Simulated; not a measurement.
GaAs:
```yaml
crystal:
  lattice:
    - [3.99068, 0.00000, 0.00000]
    - [-1.99534, 3.45603, 0.00000]
    - [0.00000, 0.00000, 27.00000]
  atoms:
    - { symbol: Ga, position: [0.33333, 0.66667, 0.50952] }
    - { symbol: As, position: [0.66667, 0.33333, 0.49048] }
```
The layer is periodic in x and y and isolated along z.

Relaxed with r²SCAN+D4. The unnamed program at the r²SCAN+D4 level (PAW) gives a gap of 1.69 eV.

Problem. What gap does HSE06 give on the same cell (PAW)?

Solution. 2.07 eV, 0.38 eV more. The hybrid was solved on a coarser mesh and at special points; its gap is the smallest among all of these.

Cost on shared cores: the r²SCAN+D4 run (SCF on a 12×12×1 mesh, then bands and DOS) about 4 core-minutes (a rough figure), the HSE06 run (SCF on 9×9×1, then a few points) around 17 core-minutes (rough); the tasks are unlike.

Space group P3m1 (buckled honeycomb). The layer was typed in or built on a layer type; whether it exists free-standing was not checked. The r²SCAN+D4 relaxation kept the symmetry of its start; whether a distortion lowers the energy is not shown. Spin–orbit coupling is left out wherever it is not named.

Potentials: the later of the program's two PAW sets.
